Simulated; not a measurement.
## Migration: an O vacancy in rutile SnO2, 71 atoms, charge +2

Level of theory: DFT, PBEsol, PAW, plane waves.

Command:

```sh
dft run in.yaml --threads 4 --pin off --max-ram 61750MiB --runs-dir r --events-out ev --progress --plain --backend cuda --devices 0, --max-vram 37GiB
```

The input less its lattice and atoms:

```yaml
crystal:
  symmetry: { detect: false }
kpoints:
  mp_grid: { grid: [1, 1, 1], shift: [0.25, 0.25, 0.25] }
hamiltonian:
  xc: pbesol
total_charge: 2
scf:
  occupations: { method: fermi_dirac, width: 0.01 }
neb:
  images: 5
  f_tol: 0.06
  max_iterations: 90
  relax_end_points: true
```

First end, relaxed:

```
Sn O
1.0
     9.53809    0.00000    0.00000
     0.00000    9.53809    0.00000
     0.00000    0.00000    9.63630
Sn O
24 47
Direct
  0.99432 0.00536 0.00009
  0.00428 0.99540 0.33148
  0.00431 0.99544 0.66870
  0.00034 0.49877 0.00010
  0.00039 0.50066 0.33395
  0.00041 0.50069 0.66627
  0.50091 0.99934 0.00010
  0.49897 0.99928 0.33393
  0.49899 0.99931 0.66624
  0.50196 0.49772 0.00007
  0.48665 0.51292 0.31896
  0.48674 0.51300 0.68122
  0.25036 0.24862 0.16634
  0.24945 0.24871 0.50010
  0.25041 0.24866 0.83384
  0.24581 0.75387 0.16461
  0.25015 0.74950 0.50009
  0.24580 0.75388 0.83558
  0.74801 0.25166 0.16785
  0.76653 0.23313 0.50009
  0.74803 0.25167 0.83232
  0.75101 0.74927 0.16638
  0.75100 0.75023 0.50009
  0.75106 0.74932 0.83384
  0.15148 0.15356 0.00006
  0.15448 0.15293 0.33312
  0.15450 0.15296 0.66706
  0.14925 0.65502 0.00009
  0.15940 0.64884 0.33353
  0.15932 0.64895 0.66665
  0.65153 0.15581 0.00006
  0.64693 0.16200 0.33930
  0.64685 0.16214 0.66086
  0.65339 0.65229 0.00007
  0.65318 0.64570 0.33608
  0.65321 0.64579 0.66413
  0.34733 0.34635 0.00011
  0.35381 0.34652 0.33606
  0.35398 0.34649 0.66411
  0.34462 0.85048 0.00010
  0.35066 0.84041 0.33355
  0.35075 0.84035 0.66664
  0.84382 0.34821 0.00011
  0.83748 0.35285 0.33933
  0.83763 0.35278 0.66086
  0.84609 0.84822 0.00014
  0.84671 0.84525 0.33315
  0.84675 0.84526 0.66707
  0.09591 0.40104 0.16842
  0.09531 0.40043 0.50011
  0.09606 0.40116 0.83179
  0.09488 0.90473 0.16408
  0.09915 0.90051 0.50009
  0.09490 0.90478 0.83610
  0.59435 0.40530 0.16932
  0.59435 0.40527 0.83084
  0.59849 0.90358 0.16840
  0.59922 0.90433 0.50009
  0.59859 0.90371 0.83176
  0.40409 0.09653 0.16755
  0.40004 0.09355 0.50008
  0.40404 0.09646 0.83264
  0.39815 0.60163 0.15660
  0.41235 0.58734 0.50010
  0.39815 0.60162 0.84356
  0.90086 0.09885 0.17111
  0.91162 0.08819 0.50009
  0.90087 0.09887 0.82906
  0.90324 0.59566 0.16756
  0.90619 0.59969 0.50009
  0.90321 0.59565 0.83264
```

The last end differs by the jump below and was relaxed too.

Atom 45 (O) jumps. The converged band:

| image | path length (Å) | energy (eV) | x of the mover (Å) | y (Å) | z (Å) |
| --- | --- | --- | --- | --- | --- |
| 0 | 0.00 | 0.000 | 7.989 | 3.365 | 6.368 |
| 1 | 0.53 | 0.246 | 7.656 | 3.555 | 6.273 |
| 2 | 1.05 | 0.946 | 7.251 | 3.685 | 6.118 |
| 3 | 1.57 | 1.259 | 6.855 | 3.801 | 5.884 |
| 4 | 2.15 | 1.045 | 6.508 | 3.918 | 5.494 |
| 5 | 2.72 | 0.436 | 6.145 | 3.950 | 5.110 |
| 6 | 3.30 | -0.010 | 5.761 | 3.848 | 4.845 |

Highest image (3):

```xyz
71
Lattice="9.5381 0.0000 0.0000 0.0000 9.5381 0.0000 0.0000 0.0000 9.6363" Properties=species:S:1:pos:R:3 pbc="T T T"
Sn    9.5207    0.0553    9.6223
Sn    0.0231    0.0052    3.2027
Sn    0.0571    9.5100    6.4312
Sn    9.5158    4.7307    9.6096
Sn    9.5067    4.7436    3.2062
Sn    0.0559    4.9119    6.3992
Sn    4.7343    9.5053    0.0224
Sn    4.7278    9.5133    3.2079
Sn    4.7516    9.5016    6.4314
Sn    4.7411    4.8045    0.0006
Sn    4.6618    4.9019    3.0914
Sn    4.9408    4.7228    6.4919
Sn    2.3787    2.3867    1.6000
Sn    2.3948    2.3881    4.8285
Sn    2.4123    2.3976    8.0167
Sn    2.2862    7.1540    1.5870
Sn    2.4210    7.1458    4.8041
Sn    2.4199    7.1548    8.0392
Sn    7.1377    2.4163    1.5968
Sn    7.1514    2.2079    4.7580
Sn    7.0153    2.2888    8.0685
Sn    7.1691    7.1617    1.6065
Sn    7.1568    7.1840    4.8266
Sn    7.1535    7.1917    8.0443
O     1.4561    1.4823    9.6179
O     1.4736    1.4828    3.2187
O     1.5079    1.4495    6.4258
O     1.4314    6.2001    9.5921
O     1.5141    6.1445    3.2356
O     1.5386    6.2423    6.4103
O     6.2072    1.4122    0.0583
O     6.1288    1.5182    3.1940
O     6.3104    1.3117    6.4266
O     6.2450    6.2326    0.0074
O     6.2621    6.1687    3.2369
O     6.1893    6.3361    6.4397
O     3.2593    3.3526    0.0015
O     3.3434    3.3316    3.2360
O     3.4244    3.2934    6.3914
O     3.2737    8.0689    0.0149
O     3.3243    8.0005    3.1958
O     3.3181    8.0546    6.4087
O     8.0346    3.2886    9.5862
O     8.0127    3.3125    3.2192
O     6.8551    3.8014    5.8844
O     8.0894    8.1057    9.6323
O     8.0716    8.0978    3.2157
O     8.1064    8.0873    6.4328
O     0.8916    3.8224    1.6032
O     0.8062    3.7731    4.8682
O     0.8439    3.8024    7.9420
O     0.8995    8.6320    1.5935
O     0.9461    8.6033    4.7982
O     0.9286    8.6157    8.0471
O     5.6499    3.8776    1.6250
O     5.6439    3.7690    8.1570
O     5.6790    8.5937    1.6274
O     5.6971    8.6298    4.7991
O     5.6734    8.6136    8.0572
O     3.8085    0.9038    1.6140
O     3.8560    0.9213    4.8211
O     3.8730    0.9372    8.0370
O     3.7825    5.7531    1.5364
O     3.9949    5.5746    4.8549
O     3.8806    5.6861    8.0040
O     8.6041    0.9499    1.6227
O     8.6941    0.9566    4.8393
O     8.6355    1.0205    7.9697
O     8.6246    5.6901    1.5929
O     8.6623    5.7596    4.8066
O     8.5526    5.6365    7.9851
```

What are the barriers forward and back?

1.259 eV forward and 1.269 eV back, at the single k point (¼, ¼, ¼) without its symmetry partners and without charge corrections. The one k point singles out an axis, so the ends can be distorted along it and jumps that symmetry makes equal can differ. 

Time: 2.6 min of wall time on one NVIDIA H100 with 4 processor threads, on a host shared with other runs; peak host memory 1.9 GiB.
